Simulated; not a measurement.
According to the unnamed program at the HSE06 level (PAW), MgTe in the hexagonal phase (P6_3mc; Pearson symbol hP12) relaxes to a = 4.575 Å, c = 22.359 Å. Mg on 2a has 4 nearest neighbours from 2.80 Å (tetrahedral); Mg on 2b has 4 nearest neighbours from 2.80 Å (tetrahedral); Mg on 2b has 4 nearest neighbours from 2.80 Å (tetrahedral); Te on 2a has 4 nearest neighbours from 2.80 Å (tetrahedral).

It is gapped at this level: 3.28 eV (direct). The valence maximum lies at Γ and the conduction minimum at Γ. Gap from HSE06 with spin–orbit coupling: 3.00 eV (at the special points and the edges found without it).

The bulk modulus is 37.0 GPa. Bader charges are Mg +1.59, Te -1.59 e.

The cell is a constructed one: a structure type filled with these elements; the Crystallography Open Database files this formula in space group No. 186, but the cells were not matched. Its standing as an ambient phase is unchecked. The cell was relaxed with HSE06 under the symmetry of its start; its stability against distortions is not shown here. The hybrid was solved on a coarse mesh, the path and, where they were found, the r²SCAN edge points; its band edges are the extreme levels among these. Spin–orbit coupling is left out wherever it is not named.

Potentials: the later of the program's two PAW sets.
